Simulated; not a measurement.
# Data sheet: Ti$_{4}$HS$_{8}$ (DFT)

Ti4HS8:
```cif
data_HS8Ti4
_chemical_formula_sum 'Ti4 S8 H1'
_space_group_name_H-M_alt 'P3m1'
_space_group_IT_number 156
_space_group_name_Hall 'P 3 -2"'
_cell_length_a 6.86518
_cell_length_b 6.86518
_cell_length_c 5.88720
_cell_angle_alpha 90.000
_cell_angle_beta 90.000
_cell_angle_gamma 120.000
loop_
_atom_site_label
_atom_site_type_symbol
_atom_site_symmetry_multiplicity
_atom_site_Wyckoff_symbol
_atom_site_fract_x
_atom_site_fract_y
_atom_site_fract_z
_atom_site_occupancy
Ti1 Ti 3 d 0.17498 0.34996 0.00009 1
S1 S 1 a 0.00000 0.00000 0.23120 1
S2 S 3 d 0.33052 0.16526 0.76741 1
S3 S 3 d 0.50001 0.49999 0.24045 1
Ti2 Ti 1 c 0.66667 0.33333 0.99494 1
S4 S 1 b 0.33333 0.66667 0.75119 1
H1 H 1 a 0.00000 0.00000 0.46089 1
```

Space group P3m1 (No. 156); conventional cell a = 6.865 Å, b = 6.865 Å, c = 5.887 Å, α = 90.00°, β = 90.00°, γ = 120.00°.

Method: plane-wave PAW r²SCAN+D4. Geometry: relaxed at this level of theory. Other levels are named where they apply.

Cell and energy:

- Volume per atom: 18.48 Å³
- Density: 3.10 g/cm³
- Formation energy from the elements (no fitted shifts): -1.38 eV/atom

Electronic structure:

- Electronic character = metallic (no gap)
- Density of states at the Fermi level = 0.44 states/eV per atom (mean over ±0.08 eV)

Magnetism:

- Magnetic order: non-magnetic (starting moments vanished)

Mechanics:

* **Bulk modulus (Birch–Murnaghan fit)**: 28.6 GPa
* **Pressure derivative B′**: 11.0

Charges:

- Bader charges: Ti +1.82 to +1.84, S -0.98 to -0.68, H +0.12 e

The start of the workflow was typed in or built on a structure type; neither database checked (COD, Materials Project) lists it. Its standing as an ambient phase is unchecked. The r²SCAN+D4 relaxation kept the symmetry of its start; its stability against distortions is not shown here. The workflow began spin-polarised and lost its moments. The references are the lowest solids computed at this level, not always the standard phases (solids in place of the gases).

Potentials: the earlier of the program's two PAW sets. The files were generated under PBE; for other functionals the program regenerates the frozen cores, and for LDA and PBEsol the local potential too.
